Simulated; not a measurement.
Here is the system:

SiO2:
```yaml
crystal:
  lattice:
    - [0.00000, 4.38140, -2.47884]
    - [0.00000, 4.38140, 2.47884]
    - [8.25280, 0.00000, 0.00000]
  atoms:
    - { symbol: Si, position: [0.33996, 0.33099, 0.93736] }
    - { symbol: Si, position: [0.66901, 0.66004, 0.06264] }
    - { symbol: Si, position: [0.33996, 0.33099, 0.56264] }
    - { symbol: Si, position: [0.66901, 0.66004, 0.43736] }
    - { symbol: O, position: [0.60366, 0.39634, 0.00000] }
    - { symbol: O, position: [0.60366, 0.39634, 0.50000] }
    - { symbol: O, position: [0.46436, 0.96792, 0.54309] }
    - { symbol: O, position: [0.03208, 0.53564, 0.45691] }
    - { symbol: O, position: [0.46436, 0.96792, 0.95691] }
    - { symbol: O, position: [0.03208, 0.53564, 0.04309] }
    - { symbol: O, position: [0.57511, 0.73919, 0.25000] }
    - { symbol: O, position: [0.26081, 0.42489, 0.75000] }
```

This is the LDA-relaxed structure. x, y and z are the axes in which the lattice vectors are written.

Problem. All from DFT-LDA with PAW potentials, unless another level is named. Give the Born charges (a third of the trace).

Solution. Si +3.33, O -1.67 to -1.66 e.

Problem. Give the static dielectric constant ε0 (ions relaxed, cell fixed).

Solution. 3.96 (xx), 3.97 (yy), 3.83 (zz).

Space group Ama2. The workflow started from a Materials Project entry (that database holds measured and hypothetical structures alike); the Crystallography Open Database copy checked does not list it. It is not the phase usual at ambient conditions (space group No. 92, 152, 154). Symmetry was held in the LDA relaxation; phonons on a q-mesh show no instability.

Potentials: the later of the program's two PAW sets.
